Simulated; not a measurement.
Be4H in space group P-3m1 (No. 164; Be on 2d, Be on 2d, H on 1b), PBE+D3(BJ) in a plane-wave PAW code, all energies at zero smearing, with the estimated change up to a 700 eV cutoff added, with one set of potentials and settings (totals compare only within such a set). Cell of 5 atoms (4 Be, 1 H): -387.103 eV.

| element | reference phase | E (eV/atom) |
|---|---|---|
| Be | P6_3/mmc, 2 atoms in the cell | -93.1290 |
| H | Cmce, 4 atoms in the cell | -15.8992 |

Formation energy per atom, worked out: (-387.103 − 4×(-93.1290) − 1×(-15.8992))/5 = 0.262 eV/atom (25 kJ per mol of atoms), at 0 K, without zero-point energy or fitted corrections.

The start of the workflow was typed in or built on a structure type; neither database checked (COD, Materials Project) lists it. Whether it is the stable phase at ambient conditions was not checked. The PBE+D3(BJ) relaxation kept the symmetry of its start; whether a distortion lowers the energy is not shown. Its formation energy is positive at this level, so the cell may be metastable or incomplete. The references are the lowest solids computed at this level, not always the standard phases (solids in place of the gases).

Potentials: the earlier of the program's two PAW sets.
